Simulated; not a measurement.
With DFT-r²SCAN with PAW potentials, K$_{2}$PtCl$_{4}$ in the tetragonal phase (P4/mmm; K on 2e, Pt on 1a, Cl on 4j) relaxes to a = 7.033 Å, c = 4.128 Å. Pt has 4 nearest neighbours from 2.32 Å (square planar). Against the elements it lies at -1.52 eV/atom, with no fitted shifts.

It is gapped at this level: 2.17 eV (smallest direct gap 2.19 eV). The valence maximum lies at X and the conduction minimum at M. The screened hybrid HSE06 puts the gap at 3.37 eV. Gap from r²SCAN with spin–orbit coupling: 1.92 eV. The electron mass is 0.64, 0.64, 5.6 mₑ (principal values). The hole mass is 3.2, 5.2, 13 mₑ (principal values).

The bulk modulus is 15.1 GPa. Bader charges are K +0.87, Pt +0.56, Cl -0.58 e.

The workflow started from a Materials Project entry (that database holds measured and hypothetical structures alike); the Crystallography Open Database files this formula in space group No. 123, but the cells were not matched. Whether it is the stable phase at ambient conditions was not checked. The cell was relaxed with r²SCAN under the symmetry of its start; whether a distortion lowers the energy is not shown. No spin polarisation was allowed. The references are the lowest solids computed at this level, not always the standard phases (solids in place of the gases). Spin–orbit coupling is left out wherever it is not named.

Potentials: the later of the program's two PAW sets.
